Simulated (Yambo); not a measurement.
```
CELL_PARAMETERS angstrom
      5.31013     0.00000     0.00000
      0.00000     5.77136     0.00000
      0.00000     0.00000     4.89023
ATOMIC_POSITIONS crystal
  N  0.00000 0.00000 0.00972
  N  0.50000 0.50000 0.99028
  O  0.00000 0.18924 0.88113
  O  0.00000 0.81076 0.88113
  O  0.50000 0.31076 0.11887
  O  0.50000 0.68924 0.11887
  O  0.50000 0.50000 0.73171
  O  0.00000 0.00000 0.26829
  Rb 0.50000 0.00000 0.59879
  Rb 0.00000 0.50000 0.40121
```

Response from Yambo on LDA (pw.x of Quantum ESPRESSO, ONCV potentials, scalar-relativistic) bands: 4×4×4 mesh, 119 bands, 3 Ry local-field block, 0.2 eV broadening.

Question: Give the static electronic dielectric constant without and with local fields along each axis.

Answer: 
| field along | ε(0), independent particles | ε(0), RPA with local fields | refractive index √ε |
|---|---|---|---|
| x | 2.24 | 2.01 | 1.42 |
| y | 3.44 | 2.66 | 1.63 |
| z | 3.34 | 2.55 | 1.60 |
Electronic (clamped-ion) response only. LDA gaps are usually too small, which raises these values. Convergence of the RPA response with its 4×4×4 mesh was not tested. x, y and z are Cartesian axes of the cell as given.

Geometry of the Materials Project entry, not relaxed at this level.

The structure is a Materials Project entry; no match was found in the copy of COD used, and its stability was not checked.
